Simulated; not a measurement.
FeBiO3:
```yaml
crystal:
  lattice:
    - [4.77237, 2.99769, 0.00000]
    - [-4.77237, 2.99769, 0.00000]
    - [-3.53448, 0.00000, 4.60900]
  atoms:
    - { symbol: Bi, position: [0.61809, 0.11810, 0.25408] }
    - { symbol: Fe, position: [0.80019, 0.80019, 0.00000] }
    - { symbol: O, position: [0.02274, 0.95587, 0.29673] }
    - { symbol: O, position: [0.95587, 0.02274, 0.70327] }
    - { symbol: O, position: [0.47949, 0.97949, 0.80868] }
    - { symbol: Bi, position: [0.11810, 0.61809, 0.74592] }
    - { symbol: Fe, position: [0.30019, 0.30019, 0.50000] }
    - { symbol: O, position: [0.45587, 0.52275, 0.72985] }
    - { symbol: O, position: [0.52275, 0.45587, 0.27015] }
    - { symbol: O, position: [0.97949, 0.47949, 0.19132] }
```
The run is spin-polarised; directions of the spins, atom by atom: 0 ↑ 0 0 0 0 ↓ 0 0 0.

This is the PBE-relaxed structure. Cartesian axes are those of the cell as given.

Task: All from PBE (plane waves, PAW), unless another level is named. Estimate the formation energy from the elements (no fitted shifts).

Result: -1185 meV/atom.

Task: Next, the band gap?

Result: 1.05 eV (indirect).

Task: Give the valence-band maximum.

Result: off the standard path, at k = (0.167, -0.167, -0.417) in fractions of the reciprocal vectors.

Space group Ima2. The start of the workflow was typed in or built on a structure type; neither database checked (COD, Materials Project) lists it. It is not the phase usual at ambient conditions (space group No. 161). Symmetry was held in the PBE relaxation, as lowered by the spin order; its stability against distortions is not shown here. Spin order of the final state: antiferromagnetic, chosen from 3 collinear starts compared on coarse meshes (ties went to the first, and starts can fall back to one state), not a proven ground state. No Hubbard U is applied. The references are the lowest solids computed at this level, not always the standard phases (solids in place of the gases). Scalar-relativistic: spin–orbit coupling is off unless named, which matters more the heavier the elements.

Potentials: the earlier of the program's two PAW sets.
